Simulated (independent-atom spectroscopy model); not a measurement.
Simulated: angle-resolved photoelectron peak ratio of a uniform film on a substrate, with effective attenuation lengths from TPP-2M inelastic mean free paths (nominal band gaps) corrected for elastic scattering by the single-scattering albedo, Dirac-Hartree-Slater cross sections, magic-angle geometry in the dipole approximation. Angles are from the surface normal. Film Sc (2.94 g/cm³) on MgO (3.58 g/cm³), photon energy 5414.7 eV, peaks Sc 1s (film) and Mg 1s (substrate).

Attenuation lengths: 2.07 nm for the film peak in the film, 7.64 nm for the substrate peak in the film and 7.19 nm in the substrate.

Q: The model is R = R∞·[1 − exp(−d/(L_f cos θ))]/exp(−d/(L_s cos θ)), with L_f and L_s the lengths of the film and substrate peaks in the film, and R∞ = 1.542 the ratio of the two bulk signals. How thick is the film?

```csv
emission angle (°),film/substrate ratio
0,6.48
10,6.63
20,7.12
30,8.12
40,10.1
45,11.8
50,14.5
55,19.0
```

A: d = 11 nm. At normal emission 1 − exp(−d/L_f) = 0.995 and exp(−d/L_s) = 0.237, which gives R ≈ 6.48.
